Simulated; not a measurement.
TiO2:
Space group Pnma (No. 62); a = 5.976 Å, b = 3.772 Å, c = 9.042 Å, α = 90.00°, β = 90.00°, γ = 90.00°

```json
[
 {"atom": "Ti", "site": "4c", "symmetry": ".m.", "x": "0.0052", "y": "0.7500", "z": "0.3640"},
 {"atom": "O", "site": "4c", "symmetry": ".m.", "x": "0.0322", "y": "0.2500", "z": "0.4174"},
 {"atom": "O", "site": "4c", "symmetry": ".m.", "x": "0.2480", "y": "0.2500", "z": "0.7407"}
]
```

Relaxed at zero pressure with the unnamed program at the PBE level (PAW).

**Question.** The volume is raised by 6 % and shape and atoms relax at that volume. What pressure results, and how do the axes share the change?

**Answer.** -6.0 GPa; a 2.3 %, b 2.0 %, c 1.6 %; the energy rises by 18 meV/atom.

**Question.** The gap sampled on the k-mesh is 2.96 eV before. And after?

**Answer.** 2.59 eV.

**Question.** Give the new structure.

**Answer.** 
Space group Pnma (No. 62); a = 6.114 Å, b = 3.848 Å, c = 9.184 Å, α = β = γ = 90.00°

```
atom  site  symmetry       x       y       z
----  ----  --------  ------  ------  ------
Ti      4c       .m.  0.0004  0.7500  0.3624
O       4c       .m.  0.0010  0.2500  0.4182
O       4c       .m.  0.2494  0.2500  0.7499
```

The Pnma distortion all but vanishes: the atoms come very close to the positions of the more symmetric, body-centred space group Imma, though the cell is still labelled Pnma. No other phase was compared at this pressure.

The first step of the workflow began from a Materials Project structure, measured or hypothetical; the Crystallography Open Database files this formula in space group No. 62, but the cells were not matched. It is not the phase usual at ambient conditions (space group No. 61, 136, 141). The PBE relaxation kept the symmetry of its start; its stability against distortions is not shown here. No spin polarisation was allowed.

Potentials: the later of the program's two PAW sets.
